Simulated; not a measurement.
MgF₂:
```
CELL_PARAMETERS angstrom
      4.63847     0.00000     0.00000
      0.00000     4.64009     0.00000
      0.00000     0.00000     3.06237
ATOMIC_POSITIONS crystal
  Mg 0.50000 0.50000 0.50000
  Mg 0.00000 0.00000 0.00000
  F  0.80325 0.19643 0.50000
  F  0.19675 0.80357 0.50000
  F  0.30325 0.30357 0.00000
  F  0.69675 0.69643 0.00000
```

Relaxed with PBEsol.

Task: Give the optical modes at the zone centre with their infrared activity from DFPT, PBEsol in a plane-wave PAW code.

Result: Transverse frequencies, without the LO–TO term; a row sums one degenerate level.

| ω (cm⁻¹) | degeneracy | IR ((D/Å)²/amu) | activity |
|---|---|---|---|
| 85 | 1 | 0.00 | IR-inactive |
| 199 | 1 | 0.00 | IR-inactive |
| 234 | 1 | 3.77 | IR |
| 234 | 1 | 3.77 | IR |
| 286 | 1 | 0.00 | IR-inactive |
| 286 | 1 | 0.00 | IR-inactive |
| 286 | 1 | 0.00 | IR-inactive |
| 395 | 1 | 13.40 | IR |
| 397 | 1 | 0.00 | IR-inactive |
| 402 | 1 | 1.26 | IR |
| 402 | 1 | 1.26 | IR |
| 417 | 1 | 0.00 | IR-inactive |
| 443 | 1 | 7.38 | IR |
| 443 | 1 | 7.37 | IR |
| 500 | 1 | 0.00 | IR-inactive |

Task: How high does the top mode go among those that the LO–TO term moves?

Result: 603 cm⁻¹ for q along x, 603 cm⁻¹ for q along y, 605 cm⁻¹ for q along z.

Space group P4_2/mnm (rutile). Symmetry was held in the PBEsol relaxation; phonons on a q-mesh show no instability.

Potentials: the later of the program's two PAW sets.
